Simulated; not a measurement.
A starting guess for SiO2:

```
CELL_PARAMETERS angstrom
      4.91400     0.00000     0.00000
     -2.45700     4.25565     0.00000
      0.00000     0.00000     5.40600
ATOMIC_POSITIONS crystal
  Si 0.46990 0.00000 0.83333
  Si 0.00000 0.46990 0.16667
  Si 0.53010 0.53010 0.50000
  O  0.41300 0.26680 0.71400
  O  0.73320 0.14620 0.04734
  O  0.85380 0.58700 0.38067
  O  0.14620 0.73320 0.95266
  O  0.26680 0.41300 0.28600
  O  0.58700 0.85380 0.61933
```

Problem. What pressure and largest force component does the unnamed program at the r²SCAN level (PAW) find here?

Solution. 1.8 GPa and 0.12 eV/Å.

Problem. Cell and atoms are relaxed under the start's symmetry. What changes?

Solution. The volume grows by 0.9 % and the energy changes by -1 meV/atom; space group P3_121. Structure at the end of this first relaxation, on a 6×6×5 k-mesh:
```
CELL_PARAMETERS angstrom
      4.92845     0.00000     0.00000
     -2.46422     4.26816     0.00000
      0.00000     0.00000     5.42193
ATOMIC_POSITIONS crystal
  Si 0.46973 0.00000 0.83333
  Si 0.00000 0.46973 0.16667
  Si 0.53027 0.53027 0.50000
  O  0.41326 0.26721 0.71394
  O  0.73279 0.14605 0.04728
  O  0.85395 0.58674 0.38061
  O  0.14605 0.73279 0.95272
  O  0.26721 0.41326 0.28606
  O  0.58674 0.85395 0.61939
```

The r²SCAN relaxation kept the symmetry of its start.

Potentials: the later of the program's two PAW sets.
